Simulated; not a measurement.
Relaxed AlOs (CsCl type):

```xyz
4
Lattice="5.9459 0.0000 0.0000 2.9730 2.9730 0.0000 2.9730 0.0000 2.9730" Properties=species:S:1:pos:R:3 pbc="T T T"
Al     0.0000     0.0000     0.0000
Al     2.9730     0.0000     0.0000
Os     7.4324     1.4865     1.4865
Os     4.4594     1.4865     1.4865
```

A phonon eigenvector at R = (0.5, 0.5, 0.5) is frozen into this cell: atom i moves by Q times the vector below, so Q is the largest atomic displacement, in Å. The cell is held. It is one choice among 3 degenerate patterns. (q is in reciprocal vectors of the primitive cell; the cell shown is doubled to hold the pattern.)

```tsv
atom	x	y	z
Al1	0.000	0.000	1.000
Al2	0.000	0.000	-1.000
```

Atoms not listed stay in place.

Calculation: LDA (plane waves to 420 eV, PAW, scalar-relativistic). k mesh 16×16×16 (Γ-centred), Fermi-Dirac smearing 0.05 eV. Energies are smeared free energies. With partly filled bands, energies and forces of such displacements shift with the k mesh and the smearing. AlOs is run without spin polarisation. AlOs was relaxed with its symmetry unable to fall. Spin-orbit coupling is left out, though Os is heavy. This structure of AlOs comes from the Materials Project and wasn't matched to a measured cell, so whether it has been observed is unchecked. ΔE is measured from the undisplaced structure. The last digit holds for this mesh only.

| Q (Å) | ΔE (meV/cell) |
|---|---|
| -0.1000 | 134.1 |
| -0.0833 | 92.7 |
| -0.0667 | withheld |
| -0.0500 | 33.2 |
| -0.0333 | 14.7 |
| -0.0167 | 3.7 |
| 0.0000 | 0.0 |
| 0.0167 | 3.7 |
| 0.0333 | 14.7 |
| 0.0500 | 33.2 |
| 0.0667 | withheld |
| 0.0833 | 92.7 |
| 0.1000 | 134.1 |

**Question.** Fit an even polynomial form (powers 2, 4) to the given rows and predict ΔE at Q = -0.0667.

**Answer.** Least squares on the 11 given rows: ΔE = (13240)·Q² + (16960)·Q⁴, in meV/cell with Q in Å; root-mean-square residual 0.01 meV/cell. At -0.0667 the fit gives 59.2 meV/cell; the calculation gives 59.2 meV/cell, the same to the digits shown. The quadratic term alone would give 58.9 meV/cell.

(A displaced cell: forces are minus the slopes of the energy, force constants its curvatures, and phonons follow from these.)
